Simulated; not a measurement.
C3N4 in space group R3m (No. 160; C on 9b, N on 9b, N on 3a) at seven volumes, r²SCAN+D4 (plane waves, PAW), shape and atoms relaxed at each. One row is withheld.

```tsv
V (Å³/atom)	P (GPa)	gap on the k-mesh (eV)
7.993	5.51	1.50
8.257	?	?
8.521	1.30	1.61
8.784	0.01	1.66
9.048	-0.90	1.71
9.311	-1.52	1.75
9.575	-1.89	1.79
```

**Question.** Fit the shown pressures and predict the withheld one.

**Answer.** Third-order Birch–Murnaghan: P = (3/2)B₀(x^(7/2) − x^(5/2))[1 + (3/4)(B′ − 4)(x − 1)] with x = (V₀/V)^(2/3). Least squares on the six rows gives V₀ = 8.786 Å³/atom, B₀ = 36.28 GPa, B′ = 10.72. At V = 8.257, x = 1.0423 and P = 3.09 GPa. The run itself gave 3.10 GPa.

**Question.** Do the same for the gap.

**Answer.** A parabola in y = ln(V/V₀) gives E_g = 1.66 + (1.6)y + (-1)y² eV; at y = -0.0621 that is 1.56 eV. The run gave 1.56 eV.

The first step of the workflow began from a Materials Project structure, measured or hypothetical; the Crystallography Open Database copy checked does not list it. COD files the formula under space group No. 227. Whether it is the stable phase at ambient conditions was not checked. The r²SCAN+D4 relaxation kept the symmetry of its start. At this level the phase is dynamically unstable (imaginary phonons). Its formation energy is positive at this level, so the cell may be metastable or incomplete.

Potentials: the earlier of the program's two PAW sets. The files were generated under PBE; for other functionals the program regenerates the frozen cores, and for LDA and PBEsol the local potential too.
